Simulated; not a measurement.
A starting guess for Cu$_{2}$Se:

```yaml
crystal:
  lattice:
    - [0.00000, 2.92000, 2.92000]
    - [2.92000, 0.00000, 2.92000]
    - [2.92000, 2.92000, 0.00000]
  atoms:
    - { symbol: Cu, position: [0.75000, 0.75000, 0.75000] }
    - { symbol: Cu, position: [0.50000, 0.50000, 0.50000] }
    - { symbol: Se, position: [0.00000, 0.00000, 0.00000] }
```

### Question
What pressure does DFT-PBE with PAW potentials find here?

### Answer
-1.6 GPa.

### Question
Cell and atoms are relaxed under the start's symmetry. What changes?

### Answer
The volume shrinks by 1.9 % and the energy changes by -1 meV/atom; space group F-43m. Structure at the end of this first relaxation, on a coarse k-mesh:
```yaml
crystal:
  lattice:
    - [0.00000, 2.90181, 2.90181]
    - [2.90181, 0.00000, 2.90181]
    - [2.90181, 2.90181, 0.00000]
  atoms:
    - { symbol: Cu, position: [0.75000, 0.75000, 0.75000] }
    - { symbol: Cu, position: [0.50000, 0.50000, 0.50000] }
    - { symbol: Se, position: [0.00000, 0.00000, 0.00000] }
```

The workflow started from an entry of the Crystallography Open Database (COD). Whether it is the stable phase at ambient conditions was not checked. The PBE relaxation kept the symmetry of its start; whether a distortion lowers the energy is not shown. No spin polarisation was allowed.

Potentials: the later of the program's two PAW sets.
